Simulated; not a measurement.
Cu:
```yaml
crystal:
  lattice:
    - [2.42955, 0.00000, 0.00000]
    - [-1.21478, 2.10405, 0.00000]
    - [0.00000, 0.00000, 26.00000]
  atoms:
    - { symbol: Cu, position: [0.00000, 0.00000, 0.50000] }
```
The layer is periodic in x and y and isolated along z.

Relaxed with PBE.

Q: Tabulate the total density of states from DFT-PBE with PAW potentials.

A: States/eV per cell of 1 atom, means over 0.25 eV bins, energy of the bin centre from the Fermi level.

```csv
E (eV),total
-6.45,0.00
-6.20,0.18
-5.95,0.20
-5.70,0.21
-5.45,0.21
-5.20,0.22
-4.95,0.23
-4.70,0.25
-4.45,0.28
-4.20,0.36
-3.95,1.89
-3.70,1.40
-3.45,1.01
-3.20,1.01
-2.95,0.83
-2.70,4.72
-2.45,4.88
-2.20,3.20
-1.95,3.51
-1.70,4.41
-1.45,9.12
-1.20,3.73
-0.95,0.98
-0.70,0.49
-0.45,0.28
-0.20,0.27
0.05,0.25
0.30,0.25
0.55,0.32
0.80,0.37
1.05,0.38
1.30,0.40
1.55,0.42
1.80,0.49
2.05,0.46
2.30,0.41
2.55,0.39
2.80,0.37
3.05,0.35
3.30,0.34
3.55,0.33
3.80,0.32
4.05,0.31
4.30,0.30
4.55,0.48
```

Space group P6/mmm (flat triangular-type). The layer was typed in or built on a layer type; whether it exists free-standing was not checked. It is flat by the symmetry kept. The cell was relaxed with PBE under the symmetry of its start; whether a distortion lowers the energy is not shown. No spin polarisation was allowed.

Potentials: the later of the program's two PAW sets.
